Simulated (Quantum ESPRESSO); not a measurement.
Quadrupole interaction in Cs$_{3}$BiCl$_{6}$

```yaml
crystal:
  lattice:
    - [0.00000, 5.99818, 5.99818]
    - [5.99818, 0.00000, 5.99818]
    - [5.99818, 5.99818, 0.00000]
  atoms:
    - { symbol: Cs, position: [0.75000, 0.75000, 0.75000] }
    - { symbol: Cs, position: [0.25000, 0.25000, 0.25000] }
    - { symbol: Cs, position: [0.50000, 0.50000, 0.50000] }
    - { symbol: Bi, position: [0.00000, 0.00000, 0.00000] }
    - { symbol: Cl, position: [0.77298, 0.22702, 0.22702] }
    - { symbol: Cl, position: [0.22702, 0.77298, 0.77298] }
    - { symbol: Cl, position: [0.22702, 0.77298, 0.22702] }
    - { symbol: Cl, position: [0.77298, 0.22702, 0.77298] }
    - { symbol: Cl, position: [0.22702, 0.22702, 0.77298] }
    - { symbol: Cl, position: [0.77298, 0.77298, 0.22702] }
```
The geometry is a computed Materials Project entry, not a measured one. It is Cs3BiCl6 in Fm-3m; whether this form has been observed was not checked. Stability against distortions was not tested.

Computed: field gradients by PBE PAW (JTH datasets; density from pw.x of a modified build of Quantum ESPRESSO, gradients reconstructed from it by a script), 25 Ha, k-mesh 4×4×4 through Γ.

```tsv
site	site symmetry	Vzz (10²¹ V/m²)	η_Q	∣C_Q∣ (MHz)
Cs1 (atoms 1, 2)	-43m	0	–	0 (¹³³Cs)
Cs2 (atom 3)	m-3m	0	–	0 (¹³³Cs)
Bi (atom 4)	m-3m	0	–	0 (²⁰⁹Bi)
Cl (atoms 5, 6, 7, 8, 9, 10)	4mm	8.38	0.00	16.5 (³⁵Cl)
```

Quadrupole moments taken as inputs (sizes, barn, from the tables of PySCF and pymatgen): ¹³³Cs 0.00343, ²⁰⁹Bi 0.516, ³⁵Cl 0.0817.

Convention: |Vzz| is the largest principal value, η_Q = (Vxx − Vyy)/Vzz, |C_Q| = |eQVzz/h|. Cores are frozen. Against all-electron runs on small test molecules, this scheme's |Vzz| missed by −3 to −9 % on Cl.
